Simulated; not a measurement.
What strain does to TeSe2 (C2)

TeSe2 (C2) from a database of computed structures, relaxed with r2SCAN+rVV10 in a PAW code. Space group C2 (No. 5), monoclinic; conventional cell a = 7.596 Å, b = 4.259 Å, c = 5.346 Å, β = 91.1°, 28.82 Å³ an atom. Te is surrounded by 2 Se at 2.61 Å; Se is surrounded by 1 Se at 2.43 Å and 1 Te at 2.61 Å.

The axes x, y and z are those of this cell:
```
CELL_PARAMETERS angstrom
3.79782 -2.12972 0.01194
3.79782 2.12972 0.01194
-0.12008 0.00000 5.34465
ATOMIC_POSITIONS crystal
Te 0.74507 0.25493 0.50000
Se 0.01169 0.75676 0.84012
Se 0.24324 0.98831 0.15988
```

Unstrained: PBE gives an indirect gap of 0.552 eV, from k = (0.229, -0.401, 0.465) to k = (0.336, -0.336, -1/2); the least direct gap is 0.624 eV at k = (-0.656, -0.344, 1/2). The r2SCAN gap is indirect, 0.770 eV (k = (0.229, -0.401, 0.465) to k = (0.336, -0.336, -1/2)), below the direct gap of 0.845 eV at k = (-0.656, -0.344, 1/2). HSE06 gives an indirect gap of 1.167 eV, from k = (0.229, -0.401, 0.465) to k = (0.336, -0.336, -1/2); the least direct gap is 1.245 eV at k = (-0.656, -0.344, 1/2). Meshes: PBE 8×8×6, r2SCAN 8×8×6, HSE06 6×6×4. Strains are changes of length per length, and xy shears are angles. After each strain the atoms were relaxed again with r2SCAN+rVV10 within the symmetry that the strain leaves, so tilts or polar shifts that break it weren't tested; points keep the names that they have in the unstrained zone. Calculated for a static, non-magnetic cell.

Changes of the least gap in eV (an overlap counts as a negative gap):
```tsv
strain	volume change (%)	space group	PBE	r2SCAN	HSE06
biaxial +5.25 % in x and y, z held	+10.8	C2	+0.223	+0.227	+0.259
xy shear, engineering strain (angle) -3.7 %	0.0	P1	-0.026	-0.027	-0.029
uniaxial +5.21 % along y	+5.2	C2	+0.075	+0.067	+0.078
uniaxial +5.4 % along z	+5.4	C2	-0.379	-0.406	-0.418
```

Biaxial +5.25 % in x and y, z held. HSE06: the gap goes from 1.167 to 1.426 eV (+0.259 eV); the edges go from (0.229, -0.401, 0.465) → (0.336, -0.336, -1/2) to M₂ → (1/3, -0.336, -1/2). Stress change with PBE, compression positive: xx -1.17, yy -1.36, zz -1.72, xz +0.05 GPa.

Xy shear, engineering strain (angle) -3.7 %. HSE06: the gap goes from 1.167 to 1.138 eV (-0.029 eV); the edges go from (0.229, -0.401, 0.465) → (0.336, -0.336, -1/2) to (0.253, -0.385, 0.462) → (0.340, -0.332, -1/2). Stress change with PBE, compression positive: xx +0.04, yy +0.05, zz +0.03, xy +0.36, xz -0.04, yz -0.38 GPa.

Uniaxial +5.21 % along y, other directions held. HSE06: the gap goes from 1.167 to 1.245 eV (+0.078 eV); the edges go from (0.229, -0.401, 0.465) → (0.336, -0.336, -1/2) to (0.385, -0.385, 1/2) → (1/3, -1/3, 1/2). Stress change with PBE, compression positive: xx -0.44, yy -1.05, zz -0.89, xz +0.28 GPa.

Uniaxial +5.4 % along z, other directions held. HSE06: the gap goes from 1.167 to 0.749 eV (-0.418 eV); the edges go from (0.229, -0.401, 0.465) → (0.336, -0.336, -1/2) to (0.354, -0.326, 0.440) → (0.332, -0.332, -1/2). Stress change with PBE, compression positive: xx -1.11, yy -1.07, zz -3.97, xz -0.10 GPa.

Spin-orbit coupling is left out, which matters wherever the heavy atoms make up the band edges.

Where an edge lies off the special points, it is a point of the mesh or the k point where a search put PBE's edge or least direct gap, reused for the other functionals, whose own edges may lie a little apart.

Coordinates of k points refer to the reciprocal vectors of the primitive cell of the runs.

The meshes of the hybrids are coarse, so their gaps aren't converged to the digits shown.

Wall-clock times with 3 atoms in the input: PBE single point (5 runs), 3.5 to 6 s each; r2SCAN single point (5 runs), 6.7 to 11 s each; HSE06 single point (5 runs), 77 s to 1.7 min each. They ran on 4 threads of Intel Xeon 6975P-C (Granite Rapids). Launch command: `dft run input.yaml --threads 4 --pin off --max-ram 4608MiB --backend cpu --events-out ev --progress --plain --runs-dir out`. The times give a sense of scale, and aren't a controlled comparison. The hosts were shared with other jobs. The program was a development build.
